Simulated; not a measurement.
Given:

NbSnS:
```
NbSnS
1.0
    3.87344     0.00000     0.00000
    0.00000     3.87344     0.00000
    0.00000     0.00000     7.72925
Nb Sn S
2 2 2
Direct
  0.00000   0.50000   0.71027
  0.50000   0.00000   0.28973
  0.00000   0.00000   0.00000
  0.50000   0.50000   0.00000
  0.50000   0.00000   0.62175
  0.00000   0.50000   0.37825
```
The run is spin-polarised, started from small parallel moments on the two Nb atoms.

This is the r²SCAN-relaxed structure.

Problem. All from DFT-r²SCAN with PAW potentials, unless another level is named. Estimate the electronic character.

Solution. metallic (no gap).

Problem. Give the density of states at the Fermi level.

Solution. 0.47 states/eV per atom (mean over ±0.08 eV).

Problem. Predict the formation energy from the elements (no fitted shifts).

Solution. -25 kJ/mol-atom.

Space group P4/nmm. The start of the workflow was typed in or built on a structure type; neither database checked (COD, Materials Project) lists it. Whether it is the stable phase at ambient conditions was not checked. Symmetry was held in the r²SCAN relaxation; its stability against distortions is not shown here. The order is weakly ferromagnetic (0.28 μB per cell on a 9×9×5 mesh, before the final relaxation), chosen from 3 collinear starts compared on coarse meshes (ties went to the first, and starts can fall back to one state), not a proven ground state. Other orbital occupations within this spin state were not tried. No Hubbard U is applied. The references are the lowest solids computed at this level, not always the standard phases. Spin–orbit coupling is left out wherever it is not named.

Potentials: the earlier of the program's two PAW sets. The files were generated under PBE; for other functionals the program regenerates the frozen cores, and for LDA and PBEsol the local potential too.
